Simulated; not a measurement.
GaN:
```
GaN
1.0
    3.09703     0.00000     0.00000
   -1.54851     2.68210     0.00000
    0.00000     0.00000     7.28450
Ga N
3 3
Direct
  0.50000   0.50000   0.16667
  0.50000   0.00000   0.50000
  0.00000   0.50000   0.83333
  0.50000   0.50000   0.66667
  0.50000   0.00000   0.00000
  0.00000   0.50000   0.33333
```

Cartesian axes are those of the cell as given.

Question: Give the high-frequency dielectric tensor and the Born effective charge tensors of the independent atoms from DFPT, LDA in a plane-wave PAW code.

Answer: 
ε∞:
```
7.24  0.00  0.00
0.00  7.24  0.00
0.00  0.00  7.57
```
Z* of atom 1 (Ga), rows: field, columns: displacement, in e:
```
 3.08  -0.25   0.00
-0.25   2.79   0.00
 0.00   0.00   3.04
```
Z* of atom 4 (N), rows: field, columns: displacement, in e:
```
-3.09   0.27   0.00
 0.27  -2.78   0.00
 0.00   0.00  -3.04
```

Space group P6_422. The start of the workflow was typed in or built on a structure type; neither database checked (COD, Materials Project) lists it. It is not the phase usual at ambient conditions (space group No. 186, 216). The LDA relaxation went from a trigonal start (HgO type) to this higher symmetry; of distortions, only those at the zone centre were tested. The volume moved by -25 % from the start of the relaxation. Spin–orbit coupling is left out wherever it is not named.

Potentials: the later of the program's two PAW sets.
